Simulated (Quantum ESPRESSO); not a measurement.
## Electric field gradients in Li2MgBr4 (changed cell)

```
CELL_PARAMETERS angstrom
      3.87558    -5.47778     0.00000
      3.87558     5.47778     0.00000
      0.00000     0.00000     3.86482
ATOMIC_POSITIONS crystal
  Li 0.00000 0.50000 0.50000
  Li 0.50000 0.00000 0.50000
  Mg 0.00000 0.00000 0.00000
  Br 0.23460 0.23460 0.50000
  Br 0.76540 0.76540 0.50000
  Br 0.75651 0.24349 0.00000
  Br 0.24349 0.75651 0.00000
```
The cell was made here from a computed Materials Project entry: Br4 and its equivalents moved by 0.04 Å along (-1.00, 0.00, 0.00), space group kept. The parent is Li2MgBr4 in Cmmm; whether this form has been observed was not checked. Stability against distortions was not tested.

Principal values are ordered |Vxx| ≤ |Vyy| ≤ |Vzz|, η = (Vxx − Vyy)/Vzz, and C_Q = eQVzz/h is given by its size. Cores are frozen. Against all-electron runs on small test molecules, this scheme's |Vzz| missed by −5 % on Br. Mg had no test against all-electron runs.

Quadrupole moments taken as inputs (sizes, barn, from the tables of PySCF and pymatgen): ⁷Li 0.0401, ²⁵Mg 0.199, ⁷⁹Br 0.313.

**Question.** What do the calculations give at each independent site (field gradients by the PAW reconstruction of the field gradient on a scalar-relativistic PBE ground state (a modified build of Quantum ESPRESSO, JTH datasets), 20 Ha, k-mesh 4×4×6 through Γ)?

**Answer.** 
```json
[
 {"site": "Li (atoms 1, 2)", "site symmetry": "2/m", "Vzz (a.u.)": "under 0.02", "η_Q": "–", "∣C_Q∣ (MHz)": "under 0.19 (⁷Li)"},
 {"site": "Mg (atom 3)", "site symmetry": "mmm", "Vzz (a.u.)": "-0.020", "η_Q": "0.41", "∣C_Q∣ (MHz)": "0.95 (²⁵Mg)"},
 {"site": "Br1 (atoms 4, 5)", "site symmetry": "2mm", "Vzz (a.u.)": "0.385", "η_Q": "0.45", "∣C_Q∣ (MHz)": "28.3 (⁷⁹Br)"},
 {"site": "Br2 (atoms 6, 7)", "site symmetry": "m2m", "Vzz (a.u.)": "0.110", "η_Q": "0.54", "∣C_Q∣ (MHz)": "8.10 (⁷⁹Br)"}
]
```
